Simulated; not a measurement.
Take a crystal in which Sn has been replaced by Si on all its sites, with the cell rescaled by a rough guess (in some cases also distorted within its space group) and nothing relaxed:

```yaml
crystal:
  lattice:
    - [-1.48620, 1.56591, 1.98834]
    - [1.48620, -1.56591, 1.98834]
    - [1.48620, 1.56591, -1.98834]
  atoms:
    - { symbol: Si, position: [0.00000, 0.00000, 0.00000] }
```

These are results of an electronic-structure code, DFT PBEsol, scalar-relativistic, plane waves, PAW, not measurements.

Settings: cutoff 420 eV, Γ-centred mesh 20×20×20 on the computed 1-atom cell, Gaussian smearing of 0.10 eV; no spin polarisation.

Question: Will this cell want to expand or contract, and how hard?

Answer: The pressure is -14.3 GPa (positive in compression), so the cell would contract.

Question: Is it a metal on this mesh?

Answer: Yes, a band crosses the Fermi level.

This form isn't the element's structure at ambient conditions.

Cost: the PBEsol single point behind this took 9.7 s on one thread (processor not recorded). The command was `dft run input.yaml --threads 1 --pin off --max-ram 1331MiB --backend cpu --events-out ev --progress --plain --runs-dir out`. The program was a development build.
